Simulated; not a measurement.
In r²SCAN (plane waves, PAW), Co in the dhcp (α-La type) structure (P6_3/mmc) relaxes to a = 2.472 Å, c = 8.073 Å. Co on 2a has 12 nearest neighbours from 2.47 Å (cuboctahedral); Co on 2c has 12 nearest neighbours from 2.47 Å (anticuboctahedral).

Electronic character: metallic (no gap). The magnetic state found is ferromagnetic.

An equation-of-state fit gives a bulk modulus of 2170 kbar.

The workflow started from a Materials Project entry (that database holds measured and hypothetical structures alike). Its sites differ from those of the usual phase in this space group: another stacking or structure type. The cell was relaxed with r²SCAN under the symmetry of its start; its stability against distortions is not shown here. The final state is ferromagnetic, chosen from 5 collinear starts compared on coarse meshes (ties went to the first, and starts can fall back to one state), not a proven ground state. Other orbital occupations within this spin state were not tried. For itinerant 3d metals, meta-GGAs of the SCAN family and hybrids are commonly reported to give too large moments. Axis ratios of metals converge slowly with the k-mesh, so a and c are less sure than the volume.

Potentials: the earlier of the program's two PAW sets. The files were generated under PBE; for other functionals the program regenerates the frozen cores, and for LDA and PBEsol the local potential too.
